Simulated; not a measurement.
## OsCl$_{4}$ at several levels of theory

One geometry, relaxed with PBE+D3(BJ), and single points on it; plane waves with PAW potentials, scalar-relativistic unless the row names spin-orbit coupling. Collinear spin, ending at 2.0 μB a primitive cell. Meshes are on the primitive cell of 5 atoms. Gaps are the least over mesh and band path; pressure is positive in compression. Smearing is Gaussian, 0.01 eV.

```
Os Cl
1.0
     3.99663   -4.18253    0.00000
     3.99663    4.18253    0.00000
     0.00000    0.00000    3.60583
Os Cl
1 4
Direct
  0.00000 0.00000 0.00000
  0.81372 0.18628 0.50000
  0.18628 0.81372 0.50000
  0.28377 0.28377 0.00000
  0.71623 0.71623 0.00000
```

| level | cutoff (eV) | k mesh | gap (eV) | pressure (GPa) | largest moment (μB) | rough cost with bands (core-min) |
| --- | --- | --- | --- | --- | --- | --- |
| PBE+D3(BJ) | 420 | 6×6×10 | 0.26 | 0.0 | 1.01 | 2.5 |
| r2SCAN | 500 | 6×6×10 | 0.84 | 0.2 | 1.07 | 7 |
| LDA | 420 | 6×6×10 | 0 | -3.8 | 0.96 | 2.8 |

The state reached may not be the lowest one. Spin-orbit coupling is left out except in a row that names it, which matters for the bands of heavy elements. The smearing is narrow for a metal on this mesh.

Hardware for the timed runs behind this: one thread of Arm Neoverse V1. The hosts were shared with other jobs. The program was a development build.
